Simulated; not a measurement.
TiP$_{4}$Si$_{2}$:
```yaml
crystal:
  lattice:
    - [3.53764, 0.00000, 0.00000]
    - [-1.76882, 3.06369, 0.00000]
    - [0.00000, 0.00000, 45.00000]
  atoms:
    - { symbol: P, position: [0.33333, 0.66667, 0.39674] }
    - { symbol: Si, position: [0.66667, 0.33333, 0.41886] }
    - { symbol: P, position: [0.66667, 0.33333, 0.46833] }
    - { symbol: Ti, position: [0.00000, 0.00000, 0.50000] }
    - { symbol: P, position: [0.33333, 0.66667, 0.53167] }
    - { symbol: Si, position: [0.33333, 0.66667, 0.58114] }
    - { symbol: P, position: [0.66667, 0.33333, 0.60326] }
```
The layer is periodic in x and y and isolated along z.

Relaxed with PBE.

All from PBE in a plane-wave PAW code, unless another level is named. Give the highest zone-centre frequency.

545 cm⁻¹.

Give the dynamical stability at Γ.

no clearly imaginary mode.

Space group P-3m1 (MA2Z4 (octahedral core, outer Z over the far inner Z)-type). The layer was typed in or built on a layer type; whether it exists free-standing was not checked. The cell was relaxed with PBE under the symmetry of its start. The run is not spin-polarised. As this level gives no gap, phonon frequencies hold no LO–TO term and depend on the k-mesh and smearing (Fermi–Dirac, 0.1 eV here).

Potentials: the later of the program's two PAW sets.
